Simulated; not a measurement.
A starting guess for TaAs:

```yaml
crystal:
  lattice:
    - [3.18223, 0.00000, 0.00000]
    - [0.00000, 3.18223, 0.00000]
    - [0.00000, 0.00000, 3.18223]
  atoms:
    - { symbol: Ta, position: [0.00000, 0.00000, 0.00000] }
    - { symbol: As, position: [0.50000, 0.50000, 0.50000] }
```

Problem. What pressure does PBEsol in a plane-wave PAW code find here?

Solution. -0.9 GPa.

Problem. Cell and atoms are relaxed under the start's symmetry. What changes?

Solution. The volume shrinks by 0.4 % and the energy changes by 0 meV/atom; space group Pm-3m. Structure at the end of this first relaxation, on a coarse k-mesh:
```yaml
crystal:
  lattice:
    - [3.17758, 0.00000, 0.00000]
    - [0.00000, 3.17758, 0.00000]
    - [0.00000, 0.00000, 3.17758]
  atoms:
    - { symbol: Ta, position: [0.00000, 0.00000, 0.00000] }
    - { symbol: As, position: [0.50000, 0.50000, 0.50000] }
```

A made-up cell: these elements were put on the sites of a structure type; neither database checked (COD, Materials Project) lists it. It is not the phase usual at ambient conditions (space group No. 109). The cell was relaxed with PBEsol under the symmetry of its start; its stability against distortions is not shown here. No spin polarisation was allowed. Scalar-relativistic: spin–orbit coupling is off unless named, which matters more the heavier the elements.

Potentials: the earlier of the program's two PAW sets. The files were generated under PBE; for other functionals the program regenerates the frozen cores, and for LDA and PBEsol the local potential too.
